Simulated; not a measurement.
# MgPd, a database entry at a rescaled volume

```
Pd Mg
1.0
     3.13670    0.00000    0.00000
     0.00000    3.13670    0.00000
     0.00000    0.00000    3.13670
Pd Mg
1 1
Direct
  0.50000 0.50000 0.50000
  0.00000 0.00000 0.00000
```

Method: PBE, no spin polarisation; PAW, plane waves to 420 eV, 11×11×11 Γ-centred mesh, fermi-dirac occupations (width 0.1 eV), atoms fixed.

- Charges: Bader charges in e: Mg +1.53, Pd -1.53. In the mean Mg gives up most and Pd takes most.
- Contacts: Pd–Mg at 2.72 Å: least valence density 0.16 e/Å³ and ELF 0.08 there. Pd–Pd at 3.14 Å: least valence density 0.20 e/Å³ and ELF 0.27 there. Mg–Mg at 3.14 Å: least valence density 0.12 e/Å³ and ELF 0.23 there. These are pseudo-fields; inside the PAW spheres they differ from the all-electron ones.
- Stress: The pressure is 5.1 GPa (compression positive), so with the atoms held at these fractions the cell would first expand.
- At the Fermi level: It is a metal, with about 0.75 states/eV a cell as the mean within 0.25 eV of the Fermi level.
- Formation energy: -0.71 eV an atom against the elements' usual phases (free molecules for gases, crystals otherwise, with no correction for O₂ or N₂), so it is bound against them; other compounds may still compete. Relaxing would lower it.

Origin: a database entry at a rescaled volume.

The run behind this (2 atoms in its input) took 9.2 s on one thread (processor not recorded). The program was a development build.
